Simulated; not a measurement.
In plane-wave PAW PBE, LaAsO4 in the monoclinic phase (P2_1/c; Pearson symbol mP24) relaxes to a = 6.838 Å, b = 7.298 Å, c = 8.503 Å, β = 126.1°. As has 4 nearest neighbours from 1.70 Å (tetrahedral). Its formation energy from the elements is -2.34 eV/atom, with no fitted shifts.

The Kohn–Sham gap is 4.15 eV (indirect).

The workflow started from a Materials Project entry (that database holds measured and hypothetical structures alike); the Crystallography Open Database copy checked does not list it. Its standing as an ambient phase is unchecked. The cell was relaxed with PBE under the symmetry of its start; its stability against distortions is not shown here. The references are the lowest solids computed at this level, not always the standard phases (solids in place of the gases). Spin–orbit coupling is left out wherever it is not named.

Potentials: the earlier of the program's two PAW sets.
